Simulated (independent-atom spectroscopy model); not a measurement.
Simulated ion backscattering from a thin film (Rutherford cross sections with L'Ecuyer screening, mean atomic weights, no energy loss or resonances); ideal resolution, and atoms about as light as the ion give no peak. Conditions: 2.3 MeV ⁴He ions, scattering angle 120°.

Question: Which composition gives this spectrum?

```csv
energy (keV),relative intensity
1914,100.0
1959,90.8
2101,83.9
```

In this model the signal per atom, relative to the largest, is 0.298 for the peak at 1914, 0.361 for the peak at 1959, 1.00 for the peak at 2101.

A. Cs₂Zn₂As₃
B. CsZn₄As₃
C. Cs₂Zn₅As₅
D. Cs₂Zn₃As₃

Answer: B. Assignments: 1914 Zn, 1959 As, 2101 Cs. Intensity over signal per atom gives Zn 100.0/0.298 ≈ 340, As 90.8/0.361 ≈ 250, Cs 83.9/1.00 ≈ 84, in the ratio 4 : 3 : 1.
